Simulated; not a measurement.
Relaxation of CdPd

Computed with DFT PBE, scalar-relativistic, plane waves, PAW. Settings: 420 eV cutoff, 14×14×12 k-mesh, Gaussian smearing of 0.10 eV, no spin polarisation.

What was changed: biaxial strain in the a-b plane, c and atoms relaxed: -4.0 %.

Input:

```yaml
crystal:
  lattice:
    - [2.9400860563, 0.0, 0.0]
    - [0.0, 2.9400860563, 0.0]
    - [0.0, 0.0, 3.8120478219]
  atoms:
    - { symbol: Cd, position: [0.0, 0.0, 0.0] }
    - { symbol: Pd, position: [0.5, 0.5, 0.5] }
basis:
  ecutwfc: 420
kpoints:
  mp_grid: { grid: [14, 14, 12] }
hamiltonian:
  xc: pbe
scf:
  occupations: { method: gaussian, width: 0.1 }
output:
  forces: true
  stress: true
  eigenvalues: true
relax:
  adjacent_minimum: "off"
  f_tol: 0.008
  max_steps: 40
  cell: { stress_tol: 0.05, fix: [a, b, gamma] }
```

F is the free energy. Steps run on the plane waves of an earlier cell, but the last one, and at times one on the way, on a freshly chosen basis, so a repeated geometry can differ a little in energy. The held parts of the cell keep their stress, so P needn't end at zero.

Steps:

| step | F − F(1) (eV) | largest force component (eV/Å) | V (Å³/atom) | P (GPa) |
| --- | --- | --- | --- | --- |
| 1 | 0.0000 | 0.000 | 16.476 | 7.56 |
| 2 | -0.0143 | 0.000 | 17.179 | 1.91 |
| 3 | -0.0168 | 0.000 | 16.999 | 3.21 |
| 4 | -0.0169 | 0.000 | 16.982 | 3.34 |
| 5 | -0.0173 | 0.000 | 16.982 | 3.32 |

Relaxed structure:

```yaml
crystal:
  lattice:
    - [2.94009, 0.00000, 0.00000]
    - [0.00000, 2.94009, 0.00000]
    - [0.00000, 0.00000, 3.92915]
  atoms:
    - { symbol: Cd, position: [0.00000, 0.00000, 0.00000] }
    - { symbol: Pd, position: [0.50000, 0.50000, 0.50000] }
```

It takes space group P4/mmm (No. 123, tetragonal). The conventional cell has a = 2.940 Å, b = 2.940 Å, c = 3.929 Å, α = 90.00°, β = 90.00°, γ = 90.00°. Cd (site symmetry 4/mmm) is surrounded by 8 Pd at 2.86 Å and 4 Cd at 2.94 Å. Around Pd (site symmetry 4/mmm) lie 8 Cd at 2.86 Å and 4 Pd at 2.94 Å.

The run converged. The run took of the order of 40 core-seconds.